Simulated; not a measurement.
Input:

Input:
```yaml
crystal:
  lattice:
    - [1.9877835887, 1.14764739, 6.6194954752]
    - [-1.9877835887, 1.14764739, 6.6194954752]
    - [0.0, -2.2952947801, 6.6194954752]
  atoms:
    - { symbol: Na, position: [0.0, 0.0, 0.0] }
    - { symbol: Y, position: [0.5, 0.5, 0.5] }
    - { symbol: S, position: [0.2428215545, 0.2428215545, 0.2428215545] }
    - { symbol: S, position: [0.7571784455, 0.7571784455, 0.7571784455] }
kpoints:
  mp_grid: { grid: [8, 8, 8] }
hamiltonian:
  xc: r2scan
  pseudopotentials: { kind: paw }
scf:
  occupations: { method: fixed }
checkpoint: { read: static.run }
output: { write_density: true, elf: true, volumetric_format: npy }
```

Output (shortened):

```
WARN checkpoint.read: basis.fft_grid_basis: the saved state records [[1, 0, -1], [0, 1, -1], [0, 0, 1]] …
Pseudopotential: Na, paw, valence charge 9
Pseudopotential: Y, paw, valence charge 11
Pseudopotential: S, paw, valence charge 6
Functional definition: r2SCAN
Crystal: 4 atoms, lattice volume = 90.605 Å³
Basis set: ecut = 500 eV, 2329 PW (Γ), FFT grids on a1−a3, a2−a3, a3, exchange–correlation on 120×120×216 points (64 copies of the dense FFT grid, shifted against one another)
Bands: 20, of which v1, the nominal top of the filled ones, is band 16 counted from 1 (15 counted from 0)
Symmetry: 12 space group operations
Space group: R-3m (ITA 166), of the structure as read, at distance tolerance 4.5e-5 Å
k-points: 65 of 512
Stability of the state it starts from, as read at its close in the unpolarized treatment …
iter 1 solved again at ethr=6.29e-8 eV; its pass at ethr=3.10e-3 eV (dr2=2.01e-5 eV) is discarded
SCF iter   1: F=—  HF=-7168.577203 eV  |F-HF|=—  |Δ(HF+E_count)|=         —  Δρ=3.99e-7  dr2=1.59e-10  dr2_τ=6.51e-12  ethr=6.29e-8  ⟨swp⟩=3.3  Hψ=9083  notcnv=0  defer=127
preconditioner: auto → Resta (q_TF=auto, 2.294 Å⁻¹)
SCF iter   2: F=-7168.577203 eV  HF=-7168.577203 eV  |F-HF|=4.37e-11  |Δ(HF+E_count)|=   3.64e-9  Δρ=2.86e-7  dr2=1.11e-10  dr2_τ=9.39e-12  ethr=1.00e-12  ⟨swp⟩=8.8  Hψ=5726  notcnv=0
SCF 1 converged in 2 iterations: F = -7168.577203 eV  dr2 = 1.11e-10
SCF converged after 2 iterations
Free energy (F): -7168.577203 eV
Harris-Foulkes:  -7168.577203 eV  (|F-HF|=4.37e-11)
Internal energy: -7168.577203 eV  (E = F + TS)
E sigma→0 (E₀):  -7168.577203 eV
Fermi energy:    5.325052 eV
--- Per-component energies (eV) ---
  E_band       = -354.830750
  E_kinetic    = 641.058993
  E_local      = -2139.435328  (includes V_loc(G=0)·N_el)
  E_nonlocal   = 221.219372
  E_hartree    = 739.557191
  E_xc         = -391.468589
  E_vxc        = -470.349696  (∫ρ·V_xc dr)
  E_paw        = -4328.227188  (= ΣΔE_a)
  E_vpaw       = -112.364731  (= ΣTr[D̂ρ^β])
  E_aug_tail   = 0.000003  (compensation charges beyond the density's cutoff)
  E_vtau       = 25.926263  (kinetic-family band-sum trace: ∫τ·v_τ [+ j·A + Jᵃ·Aᵃ] dr)
  E_ewald      = -1910.881903
  E_core_change = -0.399754  (= ΣΔE_core)
  E_smearing   =  0.000000  (= −TS)
  E_closure    = 0.000000  (closes the sum)
  Σ components = -7168.577203   (vs F -7168.577203, Δ=0.00e0)
  [band-id]    e_kinetic+e_local+e_nonlocal+2·e_hartree+e_vxc+e_vpaw+e_augmentation_tail+e_vtau = -354.830742   (vs E_band -354.830750, Δ=7.86e-6)
--- Band table (eV; the first three rows and the last of 65) ---
  k-point 0: bands = ["-47.2458", "-37.4225", "-17.6665", "-17.6569", "-17.6569", "-16.8302", "-16.6680", "-16.6680", "-6.6438", "-5.6966", "2.0665", "3.7294", "3.7294", "5.2079", "5.3251", "5.3251", "9.2843", "9.2843", "9.7635", "10.2570"]
  k-point 1: bands = ["-47.2457", "-37.4205", "-17.6656", "-17.6594", "-17.6575", "-16.8213", "-16.7038", "-16.6750", "-6.5273", "-5.7232", "2.2459", "3.5177", "3.7687", "4.7071", "5.1478", "5.2425", "9.1779", "9.6011", "9.8864", "10.7413"]
  k-point 2: bands = ["-47.2456", "-37.4156", "-17.6655", "-17.6633", "-17.6588", "-16.8035", "-16.7847", "-16.6919", "-6.2486", "-5.7711", "2.6543", "3.2739", "3.6038", "3.8313", "4.8344", "4.9883", "8.8798", "10.2621", "10.2975", "11.0201"]
  k-point 64: bands = ["-47.2458", "-37.4225", "-17.6648", "-17.6569", "-17.6569", "-16.8329", "-16.6680", "-16.6680", "-6.4892", "-5.8967", "2.9278", "3.7879", "3.7879", "3.8617", "5.2124", "5.2124", "9.3259", "9.3259", "9.5855", "11.6389"]
```

Cost: very roughly 8 core-seconds on shared cores.

The workflow started from a Materials Project entry (that database holds measured and hypothetical structures alike); the Crystallography Open Database files this formula in space group No. 166, but the cells were not matched. Whether it is the stable phase at ambient conditions was not checked. Symmetry was held in the r²SCAN relaxation; its stability against distortions is not shown here. No spin polarisation was allowed. Spin–orbit coupling is left out wherever it is not named.

Potentials: the later of the program's two PAW sets.

The program is a plane-wave DFT code.
